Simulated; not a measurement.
**CmSe in the CsCl-type structure**

The computed numbers are results of HSE06, scalar-relativistic (collinear spin) in a plane-wave PAW code at 420 eV, 6×6×6 k-mesh, Gaussian smearing of 0.05 eV; PAW files: the program's generated set soft_2.

```xyz
2
Lattice="3.6087 0.0000 0.0000 0.0000 3.6087 0.0000 0.0000 0.0000 3.6087" Properties=species:S:1:pos:R:3 pbc="T T T"
Cm    0.0000    0.0000    0.0000
Se    1.8043    1.8043    1.8043
```

This is a trial structure: such lanthanide and actinide compounds mostly take the rock-salt structure.

Magnetic state: ferromagnetic, site spin moments Cm 7.28 μB.

The volume is at zero pressure for this level.

Path: Γ–X–M–Γ–R–X | R–M, with Γ = (0.000, 0.000, 0.000), X = (0.000, 0.500, 0.000), M = (0.500, 0.500, 0.000), R = (0.500, 0.500, 0.500) in reciprocal vectors of the calculation's cell.

Problem. Is it a metal or an insulator, and if it has a gap, where are the band edges on this path?

Solution. A metal: bands cross the Fermi level.

Bands as a text map, energy in eV from the Fermi level (dashes), each leg drawn with the same width, + spin up, o spin down, # both:
```
  3.57 |     ++o oo+  o  o    +   
  3.21 | oo     oo o o o +o     oo
  2.86 |oo#oooooo#oooo     #o  o#o
  2.50 |oo +  #ooo#oo ##o#o# oo#oo
  2.14 |ooooooo#oooooo ooooooo#ooo
  1.79 |   o   + +#  +oo ++o    + 
  1.43 |o o oo ++ o+o  +    o  o +
  1.07 | +    o +         o      +
  0.71 |   o       o o+           
  0.36 | o       o        +       
  0.00 |+-#----o---o+-----------o-
 -0.36 |oo      o   o          + o
 -0.71 |           + +            
 -1.07 |          +        +      
 -1.43 | +   ++ +                +
 -1.79 |   ++    +          +     
 -2.14 |       +   +            + 
 -2.50 |+++     o+  +            o
 -2.86 |##    +o+o++#           ++
 -3.21 |  #   o   oo       #      
 -3.57 |   #o#     o o    + o   o 
 -3.93 | o  +#     + +    o +     
 -4.29 | +         # +     #      
 -4.64 |      #   #  o         +  
 -5.00 |       #+#    #+       o +
 -5.36 |        o        +#     #o
 -5.71 |  # +++#+##    #+#++++++++
 -6.07 |+++++++++++++++#++#+++##++
        Γ   X   M   Γ   R   XR   M
```

Spin–orbit coupling, which matters for such heavy elements, is left out. The run wasn't fully tested for a lower electronic state. For a metal under a hybrid functional this mesh is coarse. Site moments are of spin, integrated over atomic spheres. No antiparallel order was tried.

Cost: the HSE06 single point behind this (2 atoms in its input) took 9.2 min of wall time on 4 threads (processor not recorded). The program was a development build.
